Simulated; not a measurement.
KNbO₃:
```
CELL_PARAMETERS angstrom
      3.96948     0.00000     0.00000
      0.00000     3.96948     0.00000
      0.00000     0.00000     4.06650
ATOMIC_POSITIONS crystal
  Nb 0.50000 0.50000 0.44848
  K  0.00000 0.00000 0.93363
  O  0.50000 0.50000 0.90582
  O  0.50000 0.00000 0.40903
  O  0.00000 0.50000 0.40903
```

x, y and z are the axes in which the lattice vectors are written.

Task: Give the high-frequency dielectric tensor and the Born effective charge tensors of the independent atoms from DFPT, plane-wave PAW PBEsol.

Result: 
ε∞:
```
6.12  0.00  0.00
0.00  6.12  0.00
0.00  0.00  5.05
```
Z* of atom 1 (Nb), rows: field, columns: displacement, in e:
```
9.15  0.00  0.00
0.00  9.15  0.00
0.00  0.00  7.04
```
Z* of atom 2 (K), rows: field, columns: displacement, in e:
```
1.14  0.00  0.00
0.00  1.14  0.00
0.00  0.00  1.19
```
Z* of atom 3 (O), rows: field, columns: displacement, in e:
```
-1.54   0.00   0.00
 0.00  -1.54   0.00
 0.00   0.00  -5.40
```
Z* of atom 4 (O), rows: field, columns: displacement, in e:
```
-1.74   0.00   0.00
 0.00  -7.01   0.00
 0.00   0.00  -1.41
```

Space group P4mm. This is a known high-temperature phase of the composition, computed here at zero pressure and temperature. Symmetry was held in the PBEsol relaxation; its stability against distortions is not shown here. No spin polarisation was allowed. Scalar-relativistic: spin–orbit coupling is off unless named, which matters more the heavier the elements.

Potentials: the later of the program's two PAW sets.
